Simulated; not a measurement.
An unnamed-code run. Input:

Unnamed-code input:
```yaml
crystal:
  lattice:
    - [-2.1142650341, 2.1142650341, 4.997811342]
    - [2.1142650341, -2.1142650341, 4.997811342]
    - [2.1142650341, 2.1142650341, -4.997811342]
  atoms:
    - { symbol: La, position: [0.0, 0.0, 0.0] }
    - { symbol: Si, position: [0.6414975951, 0.6414975951, 0.0] }
    - { symbol: Si, position: [0.3585024049, 0.3585024049, 0.0] }
    - { symbol: Ru, position: [0.25, 0.75, 0.5] }
    - { symbol: Ru, position: [0.75, 0.25, 0.5] }
kpoints:
  mp_grid: { grid: [14, 14, 14] }
hamiltonian:
  xc: r2scan
  pseudopotentials: { kind: paw }
scf:
  occupations: { method: gaussian, width: 0.05 }
relax:
  f_tol: 0.01
  max_steps: 60
  cell: { stress_tol: 0.015 }
output: { eigenvalues: true }
```

Output (shortened):

```
Relaxation: its limit of steps is 60 (relax.max_steps)
Pseudopotentials: kind: paw
Pseudopotential: La, paw, valence charge 11
Pseudopotential: Si, paw, valence charge 4
Pseudopotential: Ru, paw, valence charge 16
Functional definition: r2SCAN
Crystal: 5 atoms, lattice volume = 89.363 Å³
Basis set: ecut = 500 eV, 2275 PW (Γ), exchange–correlation on 180×180×180 points (64 copies of the dense FFT grid, shifted against one another)
Bands: 31, of which v1, the nominal top of the filled ones, is band 26 counted from 1 (25 counted from 0)
Symmetry: 16 space group operations
Space group: I4/mmm (ITA 139), of the structure as read, at distance tolerance 4.5e-5 Å
k-points: 244 of 2744
PAW frozen core: La, regenerated for the run's functional
PAW frozen core: Si, regenerated for the run's functional
PAW frozen core: Ru, regenerated for the run's functional
Initial wavefunctions: pseudopotential atomic-orbital guess
Eigensolver: davidson
Functional: x = r2scan, c = r2scan; τ floored in thin density (d = 2e-4 eV/Å³)
all-band conjugate gradients solve this SCF's bands
SCF 1 converged in 9 iterations: F = -19328.940640 eV  dr2 = 1.29e-8
relax step   1: F+E_penalty+E_count = -19328.94064019 eV  Δ(F+E_penalty+E_count) = +0.000e0 eV  max|allowed force component| = 2.317e-2 eV/Å  Δτ_max = 0.0000 Å  P = -0.034 GPa  Ω = 89.363 Å³  (9 SCF iters, dr2 threshold 1.00e-7 eV, accepted)
density extrapolation: transplant  |δρ|_rms = 5.002e-2 e/Å³  SAD shift = 6.813e-4 e/Å³
Crystal: 5 atoms, lattice volume = 89.417 Å³
Initial density: handed on by an earlier stage of this run
Initial wavefunctions: those handed on with the density
SCF 2 converged in 5 iterations: F = -19328.940680 eV  dr2 = 2.28e-8
relax step   2: F+E_penalty+E_count = -19328.94067991 eV  Δ(F+E_penalty+E_count) = -3.972e-5 eV  max|allowed force component| = 6.876e-3 eV/Å  Δτ_max = 0.0021 Å  P = -0.047 GPa  Ω = 89.417 Å³  energy of the carried Pulay correction = -1.728e-5 eV  (5 SCF …
density extrapolation: transplant  |δρ|_rms = 5.001e-2 e/Å³  SAD shift = 6.216e-4 e/Å³
Crystal: 5 atoms, lattice volume = 89.374 Å³
SCF 3 converged in 4 iterations: F = -19328.940693 eV  dr2 = 9.37e-9
relax step   3: F+E_penalty+E_count = -19328.94069300 eV  Δ(F+E_penalty+E_count) = -1.309e-5 eV  max|allowed force component| = 4.518e-3 eV/Å  Δτ_max = 0.0007 Å  P = +0.073 GPa  Ω = 89.374 Å³  energy of the carried Pulay correction = -3.301e-6 eV  (4 SCF …
density extrapolation: transplant  |δρ|_rms = 5.003e-2 e/Å³  SAD shift = 3.942e-4 e/Å³
Crystal: 5 atoms, lattice volume = 89.408 Å³
SCF 4 converged in 7 iterations: F = -19328.940692 eV  dr2 = 1.70e-12
relax step   4: F+E_penalty+E_count = -19328.94069153 eV  Δ(F+E_penalty+E_count) = -1.162e-5 eV  max|allowed force component| = 4.768e-4 eV/Å  Δτ_max = 0.0005 Å  P = -0.002 GPa  Ω = 89.408 Å³  energy of the carried Pulay correction = -1.424e-5 eV  (7 SCF iters, accepted)
Crystal: 5 atoms, lattice volume = 89.408 Å³
Initial wavefunctions: pseudopotential atomic-orbital guess (no wavefunctions were taken with the density)
SCF 5 converged in 4 iterations: F = -19328.940707 eV  dr2 = 8.60e-13
relax step   5: F+E_penalty+E_count = -19328.94070689 eV  Δ(F+E_penalty+E_count) = -1.536e-5 eV  max|allowed force component| = 4.762e-4 eV/Å  Δτ_max = 0.0000 Å  P = -0.002 GPa  Ω = 89.408 Å³  stress off target by 4.08e-3 GPa  SCF on the basis re-selected at …
SCF converged after 4 iterations
Stability not checked: this state was not tested for a lower state beside it, because too few of the mixer's solves of this state at the end of the SCF gave a …
Free energy (F): -19328.940707 eV
Harris-Foulkes:  -19328.940707 eV  (|F-HF|=0.00e0)
Internal energy: -19328.938498 eV  (E = F + TS)
E sigma→0 (E₀):  -19328.939603 eV
Entropy (-TS):   -0.002208 eV (-0.442 meV/atom)
Fermi energy:    14.660871 eV
--- Per-component energies (eV) ---
  E_band       = -333.577732
  E_kinetic    = 1311.952132
  E_local      = -4587.786024  (includes V_loc(G=0)·N_el)
  E_nonlocal   = 831.033940
  E_hartree    = 1694.151719
  E_xc         = -607.868306
  E_vxc        = -800.283465  (∫ρ·V_xc dr)
  E_paw        = -13436.047386  (= ΣΔE_a)
  E_vpaw       = -527.165701  (= ΣTr[D̂ρ^β])
  E_aug_tail   = 0.000216  (compensation charges beyond the density's cutoff)
  E_vtau       = 50.367700  (kinetic-family band-sum trace: ∫τ·v_τ [+ j·A + Jᵃ·Aᵃ] dr)
  E_ewald      = -4533.668524
  E_core_change = -0.706265  (= ΣΔE_core)
  E_smearing   = -0.002208  (= −TS)
  E_closure    = 0.000000  (closes the sum)
  Σ components = -19328.940707   (vs F -19328.940707, Δ=0.00e0)
--- Forces (eV/Å), atoms counted from 1 ---
  atom   1  La     0.00000000     0.00000000     0.00000000
  atom   2  Si     0.00000000     0.00000000     0.00047617
  atom   3  Si     0.00000000     0.00000000    -0.00047617
  atom   4  Ru     0.00000000     0.00000000     0.00000000
  atom   5  Ru     0.00000000     0.00000000     0.00000000
  max |Σ_I F_I| component: 1.31e-17 eV/Å
--- Stress (GPa, compression-positive) ---
       -0.004077       0.000000       0.000000
        0.000000      -0.004077       0.000000
        0.000000       0.000000       0.002853
  P = ⅓ Tr σ = -0.0018 GPa (-0.018 kbar)
  The stress holds the Pulay correction. Without it, at fixed plane waves, as pw.x and ABINIT print it: P = -0.0529 GPa
  The stress includes an estimate of the error left by incomplete SCF convergence (largest component 0.0000 GPa).
--- Band table (eV; the first three rows and the last of 244) ---
  k-point 0: bands = ["-59.6132", "-59.5778", "-29.0416", "-29.0416", "-28.8397", "-28.8397", "-28.7813", "-28.7320", "-18.7380", "-2.0632", "-2.0354", "-2.0354", "4.2832", "6.7655", "9.0733", "10.7654", "10.7654", "10.7708", "12.5828", "12.5828", "12.7828", …
  k-point 1: bands = ["-59.6123", "-59.5787", "-29.0431", "-29.0307", "-28.8514", "-28.8386", "-28.7800", "-28.7331", "-18.7360", "-2.0603", "-2.0584", "-2.0478", "4.3922", "6.8009", "9.1695", "10.5269", "10.8294", "10.9681", "12.1649", "12.3665", "13.2197", …
  k-point 2: bands = ["-59.6098", "-59.5811", "-29.0474", "-29.0000", "-28.8841", "-28.8357", "-28.7764", "-28.7364", "-18.7305", "-2.1170", "-2.0823", "-2.0525", "4.6919", "6.8995", "9.3825", "10.2767", "11.0115", "11.1896", "11.7644", "11.7660", "13.3304", …
  k-point 243: bands = ["-59.6132", "-59.5778", "-29.0416", "-29.0416", "-28.8397", "-28.8397", "-28.7825", "-28.7317", "-18.7317", "-2.1908", "-2.0230", "-2.0230", "5.5330", "5.5986", "9.3950", "10.4580", "10.4580", "10.8190", "11.6580", "12.1648", …
  band table: 31 of 31 bands, residual norms ≤ 1.0e-3 eV
--- Relaxed structure (4 steps of the walk, 3 accepted, 1 SCFs on fresh bases) ---
  F+E_penalty+E_count = -19328.94070689 eV   max|allowed force component| = 4.762e-4 eV/Å   (the final SCF, on the basis selected at the relaxed cell)
to start a new deck from the relaxed geometry:
  cell:  # Å, volume = 89.4077 Å³
    - [-2.114112137090771, 2.114112137090771, 5.001026137857039]
    - [2.114112137090771, -2.114112137090771, 5.001026137857039]
    - [2.114112137090771, 2.114112137090771, -5.001026137857039]
  atoms:
    - { symbol: La, position: [0.0, 0.0, 0.0] }
    - { symbol: Si, position: [0.6417583270192253, 0.6417583270192253, 0.0] }
    - { symbol: Si, position: [0.3582416729807749, 0.3582416729807749, 0.0] }
    - { symbol: Ru, position: [0.25000000000000006, 0.7499999999999999, 0.49999999999999994] }
    - { symbol: Ru, position: [0.7499999999999999, 0.25000000000000006, 0.49999999999999994] }
```

Cost: around 3 core-minutes (rough) on shared cores.

The first step of the workflow began from a Materials Project structure, measured or hypothetical; the Crystallography Open Database files this formula in space group No. 139, but the cells were not matched. Whether it is the stable phase at ambient conditions was not checked. The r²SCAN relaxation kept the symmetry of its start; whether a distortion lowers the energy is not shown. No spin polarisation was allowed. Spin–orbit coupling is left out wherever it is not named.

Potentials: the later of the program's two PAW sets.

The unnamed code is a plane-wave DFT program.
